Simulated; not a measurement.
Level of theory: DFT PBE, scalar-relativistic, plane waves, PAW. Settings: cutoff 420 eV, Γ-centred meshes spaced at most about 0.3 Å⁻¹, and about 0.25 Å⁻¹ or finer for metals (2π included), Gaussian smearing. No spin polarisation.

Formation energies are uncorrected and refer to the elements' standard structures at the same level.

All energies are static (0 K, no zero-point motion). Spin–orbit coupling, which can matter for W, is left out.

The competitors are the elements and 6 reference phases of this chemical system (from databases or known types: Ge2Mo, Ge2W, Ge3Mo5, Ge3W5, GeMo3, MoW), relaxed at the same level; other known phases may be missing.

**Question.** Suggest a crystal containing Ge, Mo and W that lies within 0.1 eV/atom of the hull of database phases or under it, and is metallic.

**Answer.** Ge4MoW, space group Cmmm (No. 65), at -0.035 eV/atom against the elements, with no gap on its mesh. Ge on its first site has 5 Ge at 2.69–2.77 Å, 2 W at 2.72 Å, 3 Mo at 2.72–2.80 Å and 4 Ge at 3.34 Å; Ge on its second site is surrounded by 5 Ge at 2.68–2.78 Å, 2 Mo at 2.72 Å, 3 W at 2.72–2.80 Å and 4 Ge at 3.34 Å; around Mo lie 10 Ge at 2.72–2.80 Å and 4 W at 3.34 Å; W has 10 Ge at 2.72–2.80 Å and 4 Mo at 3.34 Å.

```
CELL_PARAMETERS angstrom
2.36198 -4.14314 0.00000
2.36198 4.14314 0.00000
0.00000 0.00000 4.72344
ATOMIC_POSITIONS crystal
Ge 0.33769 0.66231 0.00000
Ge 0.83812 0.16188 0.50000
Ge 0.66231 0.33769 0.00000
Ge 0.16188 0.83812 0.50000
Mo 0.00000 0.00000 0.00000
W 0.50000 0.50000 0.50000
```

The lowest competing mixture:

```tsv
phase	space group	source	share of atoms	ΔE_f (eV/atom)
Ge	-	element	0.3333	-0.0032
W	-	element	0.1667	0.000
Ge2Mo	Pnma (No. 62)	COD	0.5000	-0.162
```

The lowest database cell of Ge (-0.0032) lies slightly below the reference, hence the non-zero entry.

The candidate lies 47 meV/atom above it. The candidate matches no cell in the subsets of the Crystallography Open Database and the Materials Project at hand. That margin is within the range where metastable phases are often made. Whether it is a true minimum wasn't tested by phonons. Other answers may fit too; this one was computed.
